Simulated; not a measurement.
Values for one crystal, relaxed and computed with r²SCAN (plane waves, PAW); other levels are named.

```yaml
volume_per_atom: 20.48 Å³
electronic_character: metallic (no gap)
Formation energy from the elements (no fitted shifts): -0.011 eV/atom
Density of states at the Fermi level: 0.22 states/eV per atom (mean over ±0.08 eV)
```

**Question.** Which of these materials gives this?
A) InCu2, P6_3/mmc (Cu on 2c, Cu on 2a, In on 2d)
B) NbCo2, cubic Laves (MgCu2 type)
C) Ga3Co, P4_2/mnm (Ga on 4c, Ga on 8j, Co on 4g)
D) In3Co, P4_2/mnm (In on 4c, In on 8j, Co on 4f)

**Answer.** D, In3Co, P4_2/mnm (In on 4c, In on 8j, Co on 4f)

The workflow started from a Materials Project entry (that database holds measured and hypothetical structures alike); the Crystallography Open Database files this formula in space group No. 136, but the cells were not matched. Whether it is the stable phase at ambient conditions was not checked. The cell was relaxed with r²SCAN under the symmetry of its start; whether a distortion lowers the energy is not shown. The run is not spin-polarised. The references are the lowest solids computed at this level, not always the standard phases. Scalar-relativistic: spin–orbit coupling is off unless named, which matters more the heavier the elements.

Potentials: the later of the program's two PAW sets.
